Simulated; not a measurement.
A starting guess for MoPd:

```yaml
crystal:
  lattice:
    - [2.74879, 0.00000, 0.00000]
    - [0.00000, 2.74879, 0.00000]
    - [0.00000, 0.00000, 3.80963]
  atoms:
    - { symbol: Pd, position: [0.00000, 0.00000, 0.00000] }
    - { symbol: Mo, position: [0.50000, 0.50000, 0.50000] }
```

**Question.** What pressure does PBEsol in a plane-wave PAW code find here?

**Answer.** 6.9 GPa.

**Question.** Cell and atoms are relaxed under the start's symmetry. What changes?

**Answer.** The volume grows by 2.3 % and the energy changes by -56 meV/atom; space group P4/mmm. Structure at the end of this first relaxation, on a 12×12×9 k-mesh:
```yaml
crystal:
  lattice:
    - [2.68763, 0.00000, 0.00000]
    - [0.00000, 2.68763, 0.00000]
    - [0.00000, 0.00000, 4.07548]
  atoms:
    - { symbol: Pd, position: [0.00000, 0.00000, 0.00000] }
    - { symbol: Mo, position: [0.50000, 0.50000, 0.50000] }
```

The start of the workflow was typed in or built on a structure type; neither database checked (COD, Materials Project) lists it. Its standing as an ambient phase is unchecked. The PBEsol relaxation kept the symmetry of its start; whether a distortion lowers the energy is not shown. No spin polarisation was allowed.

Potentials: the later of the program's two PAW sets.
